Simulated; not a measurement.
TiO₂:
```cif
data_O8Ti4
_chemical_formula_sum 'Ti4 O8'
_space_group_name_H-M_alt 'I41/amd :1'
_space_group_IT_number 141
_space_group_name_Hall 'I 4bw 2bw -1bw'
_cell_length_a 3.73936
_cell_length_b 3.73936
_cell_length_c 9.45481
_cell_angle_alpha 90.000
_cell_angle_beta 90.000
_cell_angle_gamma 90.000
loop_
_atom_site_label
_atom_site_type_symbol
_atom_site_symmetry_multiplicity
_atom_site_Wyckoff_symbol
_atom_site_fract_x
_atom_site_fract_y
_atom_site_fract_z
_atom_site_occupancy
Ti1 Ti 4 a 0.00000 0.00000 0.00000 1
O1 O 8 e 0.00000 0.00000 0.20799 1
```
(The calculation used a cell of 6 atoms; values per cell refer to that cell.)

Relaxed at zero pressure with DFT-LDA with PAW potentials.

Task: The volume is raised by 6 % and shape and atoms relax at that volume. What pressure results, and how do the axes share the change?

Result: -10.4 GPa; a 1.0 %, b 1.0 %, c 3.9 %; the energy rises by 22 meV/atom.

Task: The gap sampled on the k-mesh is 2.10 eV before. And after?

Result: 2.14 eV.

Task: Give the new structure.

Result: 
Space group I4₁/amd, origin choice 1 (No. 141); a = b = 3.778 Å, c = 9.819 Å, α = β = γ = 90.00°

| atom | site | symmetry | x | y | z |
|---|---|---|---|---|---|
| Ti | 4a | -4m2 | 0.0000 | 0.0000 | 0.0000 |
| O | 8e | 2mm. | 0.0000 | 0.0000 | 0.2036 |

The phase is kept; no other phase was compared at this pressure.

Space group I4_1/amd (anatase). The LDA relaxation kept the symmetry of its start; of distortions, only those at the zone centre were tested. No spin polarisation was allowed.

Potentials: the later of the program's two PAW sets.
